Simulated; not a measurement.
Co2Sn3Te3:
```
CELL_PARAMETERS angstrom
      6.46476     3.73243     5.26845
     -6.46476     3.73243     5.26845
      0.00000    -7.46486     5.26845
ATOMIC_POSITIONS crystal
  Co 0.24485 0.74551 0.24834
  Co 0.75515 0.25449 0.75166
  Co 0.24834 0.24485 0.74551
  Co 0.75166 0.75515 0.25449
  Co 0.74551 0.24834 0.24485
  Co 0.25449 0.75166 0.75515
  Co 0.74782 0.74782 0.74782
  Co 0.25218 0.25218 0.25218
  Sn 0.68018 0.00252 0.83431
  Sn 0.31982 0.99748 0.16569
  Sn 0.83431 0.68018 0.00252
  Sn 0.16569 0.31982 0.99748
  Sn 0.00252 0.83431 0.68018
  Sn 0.99748 0.16569 0.31982
  Sn 0.17974 0.49909 0.66614
  Sn 0.82026 0.50091 0.33386
  Sn 0.66614 0.17974 0.49909
  Sn 0.33386 0.82026 0.50091
  Sn 0.49909 0.66614 0.17974
  Sn 0.50091 0.33386 0.82026
  Te 0.16017 0.49650 0.34567
  Te 0.83983 0.50350 0.65433
  Te 0.34567 0.16017 0.49650
  Te 0.65433 0.83983 0.50350
  Te 0.49650 0.34567 0.16017
  Te 0.50350 0.65433 0.83983
  Te 0.66073 0.99956 0.15444
  Te 0.33927 0.00044 0.84556
  Te 0.15444 0.66073 0.99956
  Te 0.84556 0.33927 0.00044
  Te 0.99956 0.15444 0.66073
  Te 0.00044 0.84556 0.33927
```

This is the r²SCAN-relaxed structure. Tensor components refer to the Cartesian frame of this cell.

Task: All from the unnamed program at the r²SCAN level (PAW), unless another level is named. Estimate the band gap.

Result: 0.73 eV (smallest direct gap 0.74 eV).

Task: And the formation energy from the elements (no fitted shifts)?

Result: -0.21 eV/atom.

Task: And the valence-band maximum?

Result: at Γ.

Task: And the conduction-band minimum?

Result: off the standard path, at k = (-0.042, -0.005, 0.083) in fractions of the reciprocal vectors.

Space group R-3. The first step of the workflow began from a Materials Project structure, measured or hypothetical; the Crystallography Open Database copy checked does not list it. Its standing as an ambient phase is unchecked. The cell was relaxed with r²SCAN under the symmetry of its start; its stability against distortions is not shown here. The run is not spin-polarised. The references are the lowest solids computed at this level, not always the standard phases. Scalar-relativistic: spin–orbit coupling is off unless named, which matters more the heavier the elements.

Potentials: the later of the program's two PAW sets.
